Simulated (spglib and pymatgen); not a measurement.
Total pair distribution g(r) of the ideal crystal, all pairs weighted alike, broadened by a Gaussian of σ = 0.08 Å:

(r (Å), g(r)): (2.4, 0.00); (2.5, 0.10); (2.6, 1.26); (2.7, 3.45); (2.8, 1.98); (2.9, 0.24); (3.0, 0.01); (3.1, 0.05); (3.2, 0.72); (3.3, 2.25); (3.4, 1.47); (3.5, 0.33); (3.6, 1.06); (3.7, 1.88); (3.8, 0.70); (3.9, 0.06); (4.0, 0.12); (4.1, 0.92); (4.2, 1.74); (4.3, 1.50); (4.4, 1.61); (4.5, 1.56); (4.6, 3.04); (4.7, 3.01); (4.8, 0.66); (4.9, 0.04); (5.0, 0.19); (5.1, 1.05); (5.2, 1.88); (5.3, 1.52); (5.4, 0.76); (5.5, 0.51); (5.6, 0.82); (5.7, 0.50); (5.8, 0.07); (5.9, 0.00); (6.0, 0.01)

Task: Pick the candidate that matches the pair distribution.
(A) HgTe, P3₁21 (No. 152), a = b = 4.6554 Å, c = 10.4232 Å, α = β = 90.00°, γ = 120.00°
(B) BeTe, F-43m (No. 216), a = b = c = 5.6629 Å, α = β = γ = 90.00°
(C) HgTe, F-43m (No. 216), a = b = c = 6.5800 Å, α = β = γ = 90.00°
(D) CdTe, F-43m (No. 216), a = b = c = 6.5642 Å, α = β = γ = 90.00°

Result: A, HgTe, P3₁21 (No. 152), a = b = 4.6554 Å, c = 10.4232 Å, α = β = 90.00°, γ = 120.00°

Other candidates: CdTe, DFT-relaxed, Materials Project mp-406; HgTe, DFT-relaxed, Materials Project mp-2730; BeTe, DFT-relaxed, Materials Project mp-252.

Coordinates from mp-358 of the Materials Project (computed, not measured). Worked out with spglib and pymatgen to 0.01 Å.
